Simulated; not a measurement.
**Calculated with an electronic-structure code: BiIF, settings compared**

Run with:

```bash
dft run input.yaml --threads 1 --pin off --max-ram 2560MiB --backend cpu --events-out ev --progress --plain --runs-dir out
```

The input file (plane waves):

```yaml
crystal:
  lattice:
    - [3.991696, 0.0, 0.0]
    - [0.0, 3.991696, 0.0]
    - [0.0, 0.0, 9.149603]
  atoms:
    - { symbol: Bi, position: [0.25, 0.25, 0.13358] }
    - { symbol: Bi, position: [0.75, 0.75, 0.86642] }
    - { symbol: F, position: [0.25, 0.75, 0.0] }
    - { symbol: F, position: [0.75, 0.25, 0.0] }
    - { symbol: I, position: [0.25, 0.25, 0.66586] }
    - { symbol: I, position: [0.75, 0.75, 0.33414] }
  symmetry: { tolerance: 0.0003 }
kpoints:
  mp_grid: { grid: [5, 5, 2], shift: [0, 0, 0] }
magnetization:
  spin_polarized: false
scf:
  occupations: { method: fermi_dirac }
hamiltonian:
  pseudopotentials: { kind: paw }
  xc: r2scan
basis:
  ecutwfc: 500
output:
  forces: true
  stress: true
  eigenvalues: true
```

Origin of the cell: a known structure type with other elements, at an estimated volume, so it need not be a known compound.

The smearing width isn't typed, so it takes its default of 0.1 eV.

Output of this run (shortened):

```
Pseudopotentials: kind: paw
Pseudopotential: Bi, paw, valence charge 15, recommended cutoff 500 eV (meta_gga), Bi.paw
Pseudopotential: F, paw, valence charge 7, recommended cutoff 500 eV (meta_gga), F.paw
Pseudopotential: I, paw, valence charge 17, recommended cutoff 500 eV (meta_gga), I.paw
Functional definition: r2SCAN
  exchange = r2scan_x(k0 = k0, k1 = k1, a1 = a1)
  correlation = r2scan_c
Crystal: 6 atoms, lattice volume = 145.786 Å³
Basis set: ecut = 500 eV, 3705 PW (Γ), exchange–correlation on 120×120×288 points (64 copies of the dense FFT grid, shifted against one another)
Bands: 47, of which v1, the nominal top of the filled ones, is band 39 counted from 1 (38 counted from 0)
Symmetry: 16 space group operations
[… 11 lines left out …]
Initial density: superposition of atomic densities (neutral atoms: chi_scale 0, normalization atom), corrected by the library's trained network
Functional: x = r2scan, c = r2scan; τ floored in thin density (d = 2e-4 eV/Å³)
SCF iter   1: F=—  HF=-41496.532922 eV  Δρ=4.38e-3  dr2=3.28e-2  dr2_τ=8.51e-2
SCF iter   2: F=—  HF=-41496.606936 eV  Δρ=1.71e-3  dr2=8.33e-3  dr2_τ=1.73e-4
SCF iter   3: F=—  HF=-41496.605859 eV  Δρ=1.11e-3  dr2=3.26e-3  dr2_τ=5.31e-5
SCF iter   4: F=—  HF=-41496.605114 eV  Δρ=3.56e-4  dr2=3.27e-4  dr2_τ=3.21e-6
SCF iter   5: F=—  HF=-41496.605013 eV  Δρ=8.76e-5  dr2=3.16e-5  dr2_τ=2.22e-7
SCF iter   6: F=—  HF=-41496.605048 eV  Δρ=2.35e-5  dr2=9.46e-7  dr2_τ=2.76e-8
SCF iter   7: F=-41496.605048 eV  HF=-41496.605048 eV  Δρ=4.32e-6  dr2=2.75e-8  dr2_τ=1.33e-9
SCF 1 converged in 7 iterations: F = -41496.605048 eV  dr2 = 2.75e-8
SCF converged after 7 iterations
Free energy (F): -41496.605048 eV
Harris-Foulkes:  -41496.605048 eV  (|F-HF|=4.63e-9)
Internal energy: -41496.550123 eV  (E = F + TS)
E sigma→0 (E₀):  -41496.577585 eV
Entropy (-TS):   -0.054925 eV (-9.154 meV/atom)
Fermi energy:    10.834205 eV
--- Per-component energies (eV) ---
  E_band       = -992.757513
  E_kinetic    = 1405.268090
  E_local      = -8615.202231  (includes V_loc(G=0)·N_el)
  E_nonlocal   = 1090.695241
  E_hartree    = 3741.781250
  E_xc         = -687.396236
  E_vxc        = -830.099021  (∫ρ·V_xc dr)
  E_paw        = -31457.535624  (= ΣΔE_a)
  E_vpaw       = -1580.700468  (= ΣTr[D̂ρ^β])
  E_aug_tail   = 0.001444  (compensation charges beyond the density's cutoff)
  E_vtau       = 53.712829  (kinetic-family band-sum trace: ∫τ·v_τ [+ j·A + Jᵃ·Aᵃ] dr)
  E_ewald      = -6975.996474
  E_core_change = 1.834417  (= ΣΔE_core)
  E_smearing   = -0.054925  (= −TS)
  Σ components = -41496.605048   (vs F -41496.605048, Δ=0.00e0)
--- Forces (eV/Å), atoms counted from 1 ---
  atom   1  Bi     0.000000     0.000000     3.106153
  atom   2  Bi     0.000000     0.000000    -3.106153
  atom   3  F      0.000000     0.000000     0.000000
  atom   4  F      0.000000     0.000000    -0.000000
  atom   5  I      0.000000     0.000000     0.297931
  atom   6  I      0.000000     0.000000    -0.297931
  max |Σ_I F_I| component: 0.00e0 eV/Å
--- Stress (GPa, compression-positive) ---
       13.674201       0.000000       0.000000
        0.000000      13.674201       0.000000
        0.000000       0.000000       7.150854
  P = ⅓ Tr σ = 11.4998 GPa (114.998 kbar)
```

The same input was run again with these changes:

1. `scf.occupations.method` fermi_dirac → gaussian; `scf.occupations.width` default → 0.001; `basis.ecutwfc` 500 → "500 eV"; `hamiltonian.dispersion` default → d3bjatm
2. `scf.n_extra_bands` default → 2; `kpoints.mp_grid.grid` [5, 5, 2] → [2, 2, 1]; `kpoints.mp_grid.shift` [0, 0, 0] → [0.5, 0.5, 0.5]
3. `hamiltonian.xc` r2scan → pbe; `scf.algorithm` default → direct_min
4. `kpoints.mp_grid.grid` [5, 5, 2] → [5, 4, 3]; `scf.max_iter` default → 60

```
 run        end  SCF iterations  P (GPa)  max force component (eV/Å)  moment (μB)  ΔE(σ→0) (meV/atom)
base  converged               7    11.50                       3.106            –                   0
   1  converged              14    10.74                       3.052            –                   –
   2  converged               8    10.62                       3.195            –             -139.89
   3  converged               6    12.76                       3.280            –                   –
   4  converged               7    11.45                       3.161            –                1.65
```

Energies are compared only where functional, datasets, charge and starting cell are the same.

Not properties of the system: run 2 (too coarse or loose: `scf.n_extra_bands` = 2, `kpoints.mp_grid.grid` = [2, 2, 1]).


Run 4: the k mesh keeps only part of the crystal's symmetry.

The base run took 6.7 s on 1 thread of Intel(R) Xeon(R) 6975P-C (Granite Rapids), with other jobs on the host, peak memory 0.86 GiB, from the program's own first density.
